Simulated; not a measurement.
A starting guess for AlRh:

```yaml
crystal:
  lattice:
    - [2.65675, 0.00000, 0.00000]
    - [0.00000, 2.65675, 0.00000]
    - [0.00000, 0.00000, 3.48224]
  atoms:
    - { symbol: Al, position: [0.50000, 0.50000, 0.50000] }
    - { symbol: Rh, position: [0.00000, 0.00000, 0.00000] }
```

Question: What pressure does r²SCAN in a plane-wave PAW code find here?

Answer: 24.8 GPa.

Question: Cell and atoms are relaxed under the start's symmetry. What changes?

Answer: The volume grows by 7.4 % and the energy changes by -305 meV/atom; the cell stays P4/mmm in the run but ends almost exactly cubic, as the CsCl type (Pm-3m). Structure at the end of this relaxation, on a 12×12×10 k-mesh:
```yaml
crystal:
  lattice:
    - [2.97668, 0.00000, 0.00000]
    - [0.00000, 2.97668, 0.00000]
    - [0.00000, 0.00000, 2.97885]
  atoms:
    - { symbol: Al, position: [0.50000, 0.50000, 0.50000] }
    - { symbol: Rh, position: [0.00000, 0.00000, 0.00000] }
```

The start is a made-up cell: these elements were put on the sites of a structure type; the Crystallography Open Database copy checked does not list it. Its standing as an ambient phase is unchecked. The r²SCAN relaxation kept the symmetry of its start; whether a distortion lowers the energy is not shown. No spin polarisation was allowed.

Potentials: the earlier of the program's two PAW sets. The files were generated under PBE; for other functionals the program regenerates the frozen cores, and for LDA and PBEsol the local potential too.
